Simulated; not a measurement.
Settings compared: HfVF6

The input file (plane waves):

```yaml
crystal:
  lattice:
    - [-0.002481, 3.931388, 3.927747]
    - [3.930256, 0.001844, 3.923422]
    - [3.930718, 3.927526, 0.001381]
  atoms:
    - { symbol: F, position: [0.253171, 0.287552, 0.732789] }
    - { symbol: F, position: [0.781363, 0.749918, 0.228107] }
    - { symbol: F, position: [0.774549, 0.24113, 0.239061] }
    - { symbol: F, position: [0.250826, 0.761484, 0.750717] }
    - { symbol: F, position: [0.220948, 0.749362, 0.281146] }
    - { symbol: F, position: [0.744566, 0.24986, 0.742732] }
    - { symbol: V, position: [0.505438, 0.554951, 0.476175], spin: 2.0 }
    - { symbol: Hf, position: [0.011173, 0.004589, 0.993425] }
kpoints:
  mp_grid: { grid: [4, 4, 4], shift: [0.5, 0.5, 0.5] }
magnetization:
  spin_polarized: true
scf:
  occupations: { method: fermi_dirac }
hamiltonian:
  pseudopotentials: { kind: paw }
  xc: pbe
  hubbard:
    projectors: all-electron-ortho-atomic
    sites: [{ species: V, l: d, u_eff: 1.21 }]
basis:
  ecutwfc: 420
output:
  forces: true
  stress: true
  eigenvalues: true
```

Run with:

```bash
dft run input.yaml --threads 1 --pin off --max-ram 2560MiB --backend cpu --events-out ev --progress --plain --runs-dir out
```

Origin of the cell: a strained cell with displaced atoms, so it need not be a known compound.

The smearing width isn't typed, so it takes its default of 0.1 eV.

Output of this run (shortened):

```
F: projections on atomic orbitals take those of the free atom [He] 2s2 2p5, of charge +0.00 (hamiltonian.pseudopotentials.projection_atoms); the dataset's partial waves leave at most 1.6e-8 o […]
V: projections on atomic orbitals take those of the free atom [Ne] 3s2 3p6 3d3 4s2, of charge +0.00 (hamiltonian.pseudopotentials.projection_atoms); the dataset's partial waves leave at most […]
Hf: projections on atomic orbitals take those of the free atom [Kr 4d10] 4f14 5s2 5p6 5d2 6s2, of charge +0.00 (hamiltonian.pseudopotentials.projection_atoms); the dataset's partial waves lea […]
Pseudopotentials: kind: paw
Pseudopotential: F, paw, valence charge 7, recommended cutoff 420 eV (normal), F.paw
Pseudopotential: V, paw, valence charge 13, recommended cutoff 420 eV (normal), V.paw
Pseudopotential: Hf, paw, valence charge 26, recommended cutoff 420 eV (normal), Hf.paw
Functional definition: PBE
  exchange = pbe_x(kappa = kappa, mu = beta*pi^2/3)
  correlation = pbe_c(beta = beta)
Crystal: 8 atoms, lattice volume = 121.247 Å³
Basis set: ecut = 420 eV, 2421 PW (Γ), exchange–correlation on 80×80×80 points (8 copies of the dense FFT grid, shifted against one another)
[… 12 lines left out …]
Initial density: superposition of atomic densities (chi_scale 0.1, normalization cell, long waves kept (reshape's long-wave potential 0.05 eV rms))
Starting moments: Σ|m| = 2 μB on 1 of 8 sites
Functional: x = pbe(κ = 0.804, μ = 0.219515), c = pbe(β = 0.066725)
SCF iter   1: F=—  HF=-23508.416065 eV  Δρ=1.26e-1  dr2=7.63e1  dr2_m=7.47e-1  M=2.934 μB ∫|m|=3.057 μB
SCF iter   2: F=—  HF=-23494.628891 eV  Δρ=3.91e-2  dr2=8.03e0  dr2_m=8.92e-2  M=2.999 μB ∫|m|=3.087 μB  defer=4
SCF iter   3: F=—  HF=-23492.807532 eV  Δρ=2.23e-2  dr2=2.94e0  dr2_m=1.26e-2  M=3.000 μB ∫|m|=3.081 μB  defer=15
SCF iter   4: F=—  HF=-23491.746445 eV  Δρ=9.17e-3  dr2=2.30e-1  dr2_m=7.65e-3  M=3.000 μB ∫|m|=3.070 μB  defer=27
SCF iter   5: F=—  HF=-23491.883057 eV  Δρ=5.14e-3  dr2=1.09e-1  dr2_m=1.83e-3  M=3.000 μB ∫|m|=3.070 μB  defer=34
[… 5 lines left out …]
SCF iter  11: F=—  HF=-23492.007921 eV  Δρ=9.14e-5  dr2=2.03e-5  dr2_m=1.33e-6  M=3.000 μB ∫|m|=3.062 μB  defer=39
SCF iter  12: F=—  HF=-23492.007918 eV  Δρ=4.17e-5  dr2=5.46e-6  dr2_m=4.23e-7  M=3.000 μB ∫|m|=3.062 μB  defer=39
SCF iter  13: F=—  HF=-23492.007917 eV  Δρ=3.52e-5  dr2=3.40e-6  dr2_m=1.76e-7  M=3.000 μB ∫|m|=3.062 μB  defer=39
SCF iter  14: F=—  HF=-23492.007915 eV  Δρ=7.35e-6  dr2=2.85e-7  dr2_m=8.21e-9  M=3.000 μB ∫|m|=3.062 μB  defer=39
SCF iter  15: F=-23492.007914 eV  HF=-23492.007914 eV  Δρ=3.03e-6  dr2=4.35e-8  dr2_m=1.23e-9  M=3.000 μB ∫|m|=3.062 μB
SCF 1 converged in 15 iterations: F = -23492.007914 eV  dr2 = 4.35e-8
SCF converged after 15 iterations
Magnetization: 3.0000 μB (42.0000 up, 39.0000 down)
Absolute magnetization: 3.0637 μB (∫|ρ↑−ρ↓|, with the PAW one-centre terms)
Spin contamination: 0.0035 ħ² per cell (⟨S²⟩ above its minimum at these occupations)
Per-site moments (μB) at R_I (Å): [(0.005998, 0.841537), (0.017618, 0.768691), (0.002990, 0.782142), (0.012358, 0.784801), (0.016293, 0.790846), (0.010958, 0.828635), (2.000603, 0.768691), (0.027207, 0.782142)]
Free energy (F): -23492.007914 eV
Harris-Foulkes:  -23492.007914 eV  (|F-HF|=7.83e-8)
Internal energy: -23492.007858 eV  (E = F + TS)
E sigma→0 (E₀):  -23492.007886 eV
Entropy (-TS):   -0.000056 eV (-0.007 meV/atom)
Fermi energy:    8.730756 eV
--- Per-component energies (eV) ---
  E_band       = -825.039736
  E_kinetic    = 2003.441998
  E_local      = -13918.466597  (includes V_loc(G=0)·N_el)
  E_nonlocal   = -836.603725
  E_hartree    = 6075.767982
  E_xc         = -907.191704
  E_vxc        = -1042.289339  (∫ρ·V_xc dr)
  E_hubbard    = 0.381070  (on-site DFT+U / exact-exchange correction)
  E_vhub       = -1.384679  (the Hubbard potential's part of the band-sum identity)
  E_paw        = -9251.979357  (= ΣΔE_a)
  E_vpaw       = 818.731453  (= ΣTr[D̂ρ^β])
  E_aug_tail   = 0.012812  (compensation charges beyond the density's cutoff)
  E_ewald      = -6657.370337
  E_smearing   = -0.000056  (= −TS)
[… 7 lines left out …]
  atom   5  F     -0.190392    -0.672533     0.366667
  atom   6  F      0.120198     0.790975     0.266644
  atom   7  V     -2.114678     1.235640    -2.864135
  atom   8  Hf     0.506611    -1.214170     2.855481
  max |Σ_I F_I| component: 3.51e-5 eV/Å
--- Stress (GPa, compression-positive) ---
       19.999409      -0.020597      -1.469055
       -0.020594      12.387712       1.121104
       -1.469165       1.121106      15.770098
  P = ⅓ Tr σ = 16.0524 GPa (160.524 kbar)
Occupation matrices written to <dir>
```

The same input was run again with these changes:

1. `crystal.symmetry` default → { detect: false }
2. `crystal.symmetry` default → { detect: false }
3. `hamiltonian.xc` pbe → pbesol
4. `scf.mixing` default → { algorithm: broyden, beta: 1.5, ndim: 1, preconditioner: none }; `scf.max_iter` default → 75

| run | end | SCF iterations | P (GPa) | max force component (eV/Å) | moment (μB) | ΔE(σ→0) (meV/atom) |
| --- | --- | --- | --- | --- | --- | --- |
| base | converged | 15 | 16.05 | 2.864 | 3.00 | 0 |
| 1 | converged | 15 | 16.05 | 2.864 | 3.00 | 0.00 |
| 2 | converged | 15 | 16.05 | 2.864 | 3.00 | 0.00 |
| 3 | converged | 14 | 11.77 | 2.893 | 3.00 | – |
| 4 | input refused | 0 | – | – | – | – |

Energies are compared only where functional, datasets, charge and starting cell are the same.

Caveats of the base run: no spin-orbit coupling, though heavy elements are present; one start, so the magnetic state may not be the lowest.

The base run ran for 67 s on 1 thread of Intel(R) Xeon(R) Platinum 8259CL CPU @ 2.50GHz (Skylake/Cascade Lake) (shared host), peak memory 0.72 GiB, from the program's own first density.
